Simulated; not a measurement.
ScAl$_{3}$ (Cu3Au type), relaxed with PBEsol (plane waves, PAW): a = 4.071 Å, b = 4.071 Å, c = 4.071 Å, α = 90.00°, β = 90.00°, γ = 90.00°.

| Property | Value |
|---|---|
| ΔH_f (eV/atom) | -0.47 |
| B₀ by P(V) fit (GPa) | 91.4 |

The same phase is relaxed and computed with PBE in the same code. What are the cell and these values now?

a = 4.105 Å, b = 4.105 Å, c = 4.105 Å, α = 90.00°, β = 90.00°, γ = 90.00°.

- ΔH_f (eV/atom): -0.45
- B₀ by P(V) fit (GPa): 86.1

All cells were relaxed under the symmetry of their starts (and spin orders); stability against distortions was not tested throughout. Named crystals with no word on spin ran without spin polarisation.

Potentials: the earlier of the program's two PAW sets. The files were generated under PBE; for other functionals the program regenerates the frozen cores, and for LDA and PBEsol the local potential too.

The program is a plane-wave DFT code.

Formation energies count from the lowest solids of the elements computed at the same level, not from gases.
